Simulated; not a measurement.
LaNiO3:
Space group R-3c, hexagonal axes (No. 167); a = b = 5.408 Å, c = 12.949 Å, α = β = 90.00°, γ = 120.00°

| atom | site | symmetry | x | y | z |
|---|---|---|---|---|---|
| La | 6a | 32 | 0.0000 | 0.0000 | 0.2500 |
| Ni | 6b | -3. | 0.0000 | 0.0000 | 0.0000 |
| O | 18e | .2 | 0.5479 | 0.5479 | 0.2500 |
(The calculation used a cell of 10 atoms; values per cell refer to that cell.)

Relaxed at zero pressure with DFT-PBEsol with PAW potentials.

Q: The volume is raised by 6 % and shape and atoms relax at that volume. What pressure results, and how do the axes share the change?

A: -9.8 GPa; a 2.1 %, b 2.1 %, c 1.8 %; the energy rises by 21 meV/atom.

Q: Give the new structure.

A: 
Space group R-3c, hexagonal axes (No. 167); a = 5.520 Å, b = 5.520 Å, c = 13.177 Å, α = 90.00°, β = 90.00°, γ = 120.00°

| atom | site | symmetry | x | y | z |
|---|---|---|---|---|---|
| La | 6a | 32 | 0.0000 | 0.0000 | 0.2500 |
| Ni | 6b | -3. | 0.0000 | 0.0000 | 0.0000 |
| O | 18e | .2 | 0.5555 | 0.5555 | 0.2500 |

The phase is kept; no other phase was compared at this pressure.

The workflow started from a Materials Project entry (that database holds measured and hypothetical structures alike); the Crystallography Open Database files this formula in space group No. 167, but the cells were not matched. Its standing as an ambient phase is unchecked. The cell was relaxed with PBEsol under the symmetry of its start; of distortions, only those at the zone centre were tested. The workflow began spin-polarised and lost its moments. No Hubbard U is applied. Scalar-relativistic: spin–orbit coupling is off unless named, which matters more the heavier the elements.

Potentials: the earlier of the program's two PAW sets. The files were generated under PBE; for other functionals the program regenerates the frozen cores, and for LDA and PBEsol the local potential too.
